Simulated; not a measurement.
Input file for the program:

Input:
```yaml
crystal:
  lattice:
    - [4.8968437162, 0.0, 0.0]
    - [0.0, 4.8968437162, 0.0]
    - [0.0, 0.0, 4.1509147347]
  atoms:
    - { symbol: Zn, position: [0.5, 0.0, 0.0781183796] }
    - { symbol: Zn, position: [0.0, 0.5, 0.9218816204] }
    - { symbol: Se, position: [0.0, 0.0, 0.0] }
    - { symbol: Se, position: [0.5, 0.5, 0.0] }
kpoints:
  mp_grid: { grid: [9, 9, 10] }
  band_path:
    path:
      - [[0.0, 0.0, 0.0], [0.0, 0.5, 0.0], [0.5, 0.5, 0.0], [0.0, 0.0, 0.0], [0.0, 0.0, 0.5], [0.0, 0.5, 0.5], [0.5, 0.5, 0.5], [0.0, 0.0, 0.5]]  # Γ-X-M-Γ-Z-R-A-Z
      - [[0.0, 0.5, 0.0], [0.0, 0.5, 0.5]]  # X-R
      - [[0.5, 0.5, 0.0], [0.5, 0.5, 0.5]]  # M-A
    npoints: 12
basis: { xc_grid: 2 }
hamiltonian:
  xc: lda
  pseudopotentials: { kind: paw }
scf:
  n_extra_bands: 8
  convergence: { dr2_threshold: 0.0000000001 }
  occupations: { method: gaussian, width: 0.05 }
checkpoint: { write: metal.run }
output:
  forces: true
  stress: true
  eigenvalues: true
  cutoff_correction: 700 eV
  dos:
    e_range: [-15.0, 12.0]
    de: 0.05
    nscf_kmesh: { grid: [13, 13, 15] }
    projected: { site_lists: { cell: [Se, Zn] } }
```

Output (shortened):

```
Pseudopotential: Zn, paw, valence charge 12
Pseudopotential: Se, paw, valence charge 16
Functional definition: SPW92
Crystal: 4 atoms, lattice volume = 99.535 Å³
Basis set: ecut = 420 eV, 1953 PW (Γ), exchange–correlation on 72×72×60 points (8 copies of the dense FFT grid, shifted against one another)
Bands: 36, of which v1, the nominal top of the filled ones, is band 28 counted from 1 (27 counted from 0)
Symmetry: 16 space group operations
Space group: P4/nmm (ITA 129), of the structure as read, at distance tolerance 4.6e-5 Å
k-points: 90 of 810
SCF iter   1: F=—  HF=-17259.253283 eV  |F-HF|=—  |Δ(HF+E_count)|=         —  Δρ=6.89e-3  dr2=3.32e-2  ethr=1.77e-3  ⟨swp⟩=6.2  Hψ=14289  notcnv=0  defer=13
preconditioner: auto → LDOS
SCF iter   2: F=—  HF=-17259.257929 eV  |F-HF|=—  |Δ(HF+E_count)|=   4.65e-3  Δρ=7.16e-3  dr2=2.41e-2  ethr=5.92e-5  ⟨swp⟩=2.0  Hψ=5934  notcnv=0  defer=245
SCF iter   3: F=—  HF=-17259.245509 eV  |F-HF|=—  |Δ(HF+E_count)|=   1.24e-2  Δρ=2.56e-3  dr2=3.44e-3  ethr=4.30e-5  ⟨swp⟩=2.0  Hψ=4940  notcnv=0  defer=245
SCF iter   4: F=—  HF=-17259.243391 eV  |F-HF|=—  |Δ(HF+E_count)|=   2.12e-3  Δρ=3.69e-4  dr2=1.03e-4  ethr=6.14e-6  ⟨swp⟩=2.0  Hψ=5235  notcnv=0  defer=245
SCF iter   5: F=—  HF=-17259.243339 eV  |F-HF|=—  |Δ(HF+E_count)|=   5.20e-5  Δρ=5.82e-5  dr2=3.38e-6  ethr=1.84e-7  ⟨swp⟩=2.0  Hψ=4639  notcnv=0  defer=245
SCF iter   6: F=—  HF=-17259.243338 eV  |F-HF|=—  |Δ(HF+E_count)|=   1.60e-6  Δρ=2.66e-5  dr2=9.53e-7  ethr=6.03e-9  ⟨swp⟩=2.1  Hψ=5464  notcnv=0  defer=245
SCF iter   7: F=—  HF=-17259.243337 eV  |F-HF|=—  |Δ(HF+E_count)|=   4.18e-7  Δρ=6.17e-6  dr2=3.89e-8  ethr=1.70e-9  ⟨swp⟩=2.0  Hψ=5528  notcnv=0  defer=245
SCF iter   8: F=—  HF=-17259.243337 eV  |F-HF|=—  |Δ(HF+E_count)|=   1.24e-8  Δρ=1.41e-6  dr2=2.12e-9  ethr=6.95e-11  ⟨swp⟩=2.0  Hψ=5524  notcnv=0  defer=245
SCF iter  10: F=-17259.243337 eV  HF=-17259.243337 eV  |F-HF|=3.64e-12  |Δ(HF+E_count)|=  4.73e-11  Δρ=5.91e-8  dr2=3.67e-12  ethr=1.00e-12  ⟨swp⟩=8.4  Hψ=13808  notcnv=0
SCF 1 converged in 10 iterations: F = -17259.243337 eV  dr2 = 3.67e-12
NSCF: frozen V_eff on 111 k-points
NSCF: frozen V_eff on 224 k-points
SCF converged after 10 iterations
Free energy (F): -17259.243337 eV
Harris-Foulkes:  -17259.243337 eV  (|F-HF|=3.64e-12)
Internal energy: -17259.239154 eV  (E = F + TS)
E sigma→0 (E₀):  -17259.241245 eV
Entropy (-TS):   -0.004184 eV (-1.046 meV/atom)
Estimated correction to a cutoff of 700 eV: -0.005948 eV
Fermi energy:    5.954198 eV
--- Per-component energies (eV) ---
  E_band       = -845.620835
  E_kinetic    = 502.421521
  E_local      = -9576.929997  (includes V_loc(G=0)·N_el)
  E_nonlocal   = 55.549576
  E_hartree    = 4422.846377
  E_xc         = -477.563493
  E_vxc        = -303.125119  (∫ρ·V_xc dr)
  E_paw        = -7166.476126  (= ΣΔE_a)
  E_vpaw       = -369.227774  (= ΣTr[D̂ρ^β])
  E_aug_tail   = -0.001831  (compensation charges beyond the density's cutoff)
  E_ewald      = -5026.634188
  E_core_change = 7.549007  (= ΣΔE_core)
  E_smearing   = -0.004184  (= −TS)
  E_closure    = 0.000000  (closes the sum)
  Σ components = -17259.243337   (vs F -17259.243337, Δ=0.00e0)
  [band-id]    e_kinetic+e_local+e_nonlocal+2·e_hartree+e_vxc+e_vpaw+e_augmentation_tail = -845.620871   (vs E_band -845.620835, Δ=-3.61e-5)
--- Forces (eV/Å), atoms counted from 1 ---
  atom   1  Zn     0.00000000     0.00000000    -0.00394095
  atom   2  Zn     0.00000000     0.00000000     0.00394095
  atom   3  Se     0.00000000     0.00000000     0.00000000
  atom   4  Se     0.00000000     0.00000000     0.00000000
  max |Σ_I F_I| component: 0.00e0 eV/Å
--- Stress (GPa, compression-positive) ---
        0.004575       0.000000       0.000000
        0.000000       0.004575       0.000000
        0.000000       0.000000      -0.069854
  P = ⅓ Tr σ = -0.0202 GPa (-0.202 kbar)
--- Band table (eV; the first three rows and the last of 90) ---
  k-point 0: bands = ["-41.5535", "-41.5523", "-41.5464", "-41.5428", "-41.4408", "-41.4408", "-41.4403", "-41.4403", "-41.4102", "-41.4089", "-8.0271", "-6.4490", "-1.3440", "-1.2653", "-1.2335", "-1.2093", "-1.2093", "-1.1937", "-1.1937", "-1.1259", …
  k-point 1: bands = ["-41.5535", "-41.5523", "-41.5464", "-41.5428", "-41.4408", "-41.4408", "-41.4403", "-41.4403", "-41.4102", "-41.4089", "-8.0133", "-6.4399", "-1.3434", "-1.2658", "-1.2303", "-1.2107", "-1.2107", "-1.1965", "-1.1965", "-1.1175", …
  k-point 2: bands = ["-41.5535", "-41.5523", "-41.5464", "-41.5428", "-41.4408", "-41.4408", "-41.4404", "-41.4404", "-41.4102", "-41.4089", "-7.9765", "-6.4160", "-1.3419", "-1.2671", "-1.2219", "-1.2144", "-1.2144", "-1.2038", "-1.2038", "-1.0945", …
  k-point 89: bands = ["-41.5527", "-41.5527", "-41.5446", "-41.5445", "-41.4409", "-41.4409", "-41.4404", "-41.4403", "-41.4094", "-41.4094", "-6.8229", "-6.7655", "-1.8921", "-1.8615", "-1.5895", "-1.5843", "-1.2943", "-1.2912", "-1.1160", "-1.1095", …
```

Cost: around 90 core-seconds (rough) on shared cores.

The cell is a constructed one: a structure type filled with these elements; the Crystallography Open Database copy checked does not list it. It is not the phase usual at ambient conditions (space group No. 216). Symmetry was held in the LDA relaxation. At this level the phase is dynamically unstable (imaginary phonons). A crystal of weakly bound layers computed without a dispersion correction: the cell and the soft elastic constants depend strongly on that. Scalar-relativistic: spin–orbit coupling is off unless named, which matters more the heavier the elements.

Potentials: the later of the program's two PAW sets.

The program is a plane-wave DFT code.
